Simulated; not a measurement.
According to r²SCAN in a plane-wave PAW code, Re in the dhcp (α-La type) structure (P6_3/mmc) relaxes to a = 2.759 Å, c = 8.910 Å. Re on 2a has 12 nearest neighbours from 2.74 Å (cuboctahedral); Re on 2c has 12 nearest neighbours from 2.74 Å (anticuboctahedral).

Electronic character: metallic (no gap). Gap from r²SCAN with spin–orbit coupling: none (metallic).

An equation-of-state fit gives a bulk modulus of 388 GPa. The relaxed-ion elastic constants in GPa are C11 = 656, C12 = 284, C13 = 228, C33 = 705, C44 = 177. The elastic constants imply a Debye temperature near 409 K. The highest mode at Γ lies at 176 cm⁻¹.

The first step of the workflow began from a Materials Project structure, measured or hypothetical. Its sites differ from those of the usual phase in this space group: another stacking or structure type. The r²SCAN relaxation kept the symmetry of its start; of distortions, only those at the zone centre were tested. The run is not spin-polarised. As this level gives no gap, shear constants depend on the k-mesh and smearing (Fermi–Dirac, 0.1 eV here). As this level gives no gap, phonon frequencies hold no LO–TO term and depend on the k-mesh and smearing (Fermi–Dirac, 0.1 eV here). Axis ratios of metals converge slowly with the k-mesh, so a and c are less sure than the volume. On the denser mesh and wider smearing of the elastic run this cell carries a stress of 0.5 GPa. Scalar-relativistic: spin–orbit coupling is off unless named, which matters more the heavier the elements.

Potentials: the later of the program's two PAW sets.
